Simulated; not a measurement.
BaS (rock salt, space group No. 225) at seven volumes, the unnamed program at the PBE level (PAW), scaled uniformly. One row is withheld.

```json
[
 {"V (Å³/atom)": "30.219", "P (GPa)": "4.86", "gap on the k-mesh (eV)": "2.08"},
 {"V (Å³/atom)": "31.216", "P (GPa)": "2.96", "gap on the k-mesh (eV)": "2.14"},
 {"V (Å³/atom)": "32.212", "P (GPa)": "1.36", "gap on the k-mesh (eV)": "2.19"},
 {"V (Å³/atom)": "33.208", "P (GPa)": "0.00", "gap on the k-mesh (eV)": "2.23"},
 {"V (Å³/atom)": "34.204", "P (GPa)": "-1.16", "gap on the k-mesh (eV)": "2.27"},
 {"V (Å³/atom)": "35.201", "P (GPa)": "?", "gap on the k-mesh (eV)": "?"},
 {"V (Å³/atom)": "36.197", "P (GPa)": "-2.97", "gap on the k-mesh (eV)": "2.33"}
]
```

Q: Fit the shown pressures and predict the withheld one.

A: P = (3/2)B₀(x^(7/2) − x^(5/2))[1 + (3/4)(B′ − 4)(x − 1)] with x = (V₀/V)^(2/3). Least squares on the six rows gives V₀ = 33.206 Å³/atom, B₀ = 41.7 GPa, B′ = 4.47. At V = 35.201, x = 0.9619 and P = -2.14 GPa. The run itself gave -2.14 GPa.

Q: Do the same for the gap.

A: A parabola in y = ln(V/V₀) gives E_g = 2.23 + (1.4)y + (-3)y² eV; at y = 0.0583 that is 2.30 eV. The run gave 2.30 eV.

Space group Fm-3m (rock salt). The PBE relaxation kept the symmetry of its start. Scalar-relativistic: spin–orbit coupling is off unless named, which matters more the heavier the elements.

Potentials: the later of the program's two PAW sets.
